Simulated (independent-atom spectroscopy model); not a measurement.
Simulated survey. Each area is atoms × Dirac-Hartree-Slater cross section × dipole angular factor (unpolarised light) × TPP-2M mean free path, with flat transmission and tabulated elemental binding energies, so there are no chemical shifts. The TPP-2M gap parameter is set to 0, which shortens the paths if the solid is an insulator. At this photon energy non-dipole terms are ignored and TPP-2M is extrapolated. Listed are full shells bound by more than 14 eV, with kinetic energy above 150 eV and area above 1 % of the strongest (a doublet is listed only if both partners pass the cuts on binding and kinetic energy, and then whole if its stronger partner passes 1 %); Auger lines and the 2s levels of N, O and F are left out, and shallow levels are bands in real solids. Conditions: photon energy 9251.7 eV, 60° between source and analyser; density 5.425 g/cm³.

Q: Which composition gives this spectrum?

```
binding energy (eV)  relative intensity
               23.1                 2.1
               24.4                 1.2
               43.8                 3.4
               63.9                 3.7
              109.8                 2.5
              155.8                 1.7
              157.7                 1.2
              298.8                16.1
              310.6                 9.1
              392.0                21.2
              405.2                 2.6
              411.9                 1.9
              618.4                13.1
              652.6                 7.5
              772.0                11.8
              852.7                 1.9
              870.0                 1.0
             1008.6                 4.4
             2080.0                90.3
             2156.0                50.6
             2373.0               100.0
             3538.0                59.0
             3727.0                33.3
             4018.0                40.1
             8333.0                10.2
```

In this model the signal per atom, relative to the largest, is 0.509 for the peak at 2373.0, 1.00 for the peak at 3538.0, 0.520 for the peak at 8333.0.

A. Y₁₀Cd₃Ni
B. Y₁₀Cd₂Ni
C. Y₄CdNi
D. Y₁₀Cd₃Ni₃

A: A. Assignments: 23.1 Y 4p3/2, 24.4 Y 4p1/2, 43.8 Y 4s, 63.9 Cd 4p, 109.8 Cd 4s, 155.8 Y 3d5/2, 157.7 Y 3d3/2, 298.8 Y 3p3/2, 310.6 Y 3p1/2, 392.0 Y 3s, 405.2 Cd 3d5/2, 411.9 Cd 3d3/2, 618.4 Cd 3p3/2, 652.6 Cd 3p1/2, 772.0 Cd 3s, 852.7 Ni 2p3/2, 870.0 Ni 2p1/2, 1008.6 Ni 2s, 2080.0 Y 2p3/2, 2156.0 Y 2p1/2, 2373.0 Y 2s, 3538.0 Cd 2p3/2, 3727.0 Cd 2p1/2, 4018.0 Cd 2s, 8333.0 Ni 1s. Intensity over signal per atom gives Y 100.0/0.509 ≈ 200, Cd 59.0/1.00 ≈ 59, Ni 10.2/0.520 ≈ 20, in the ratio 10 : 3 : 1.
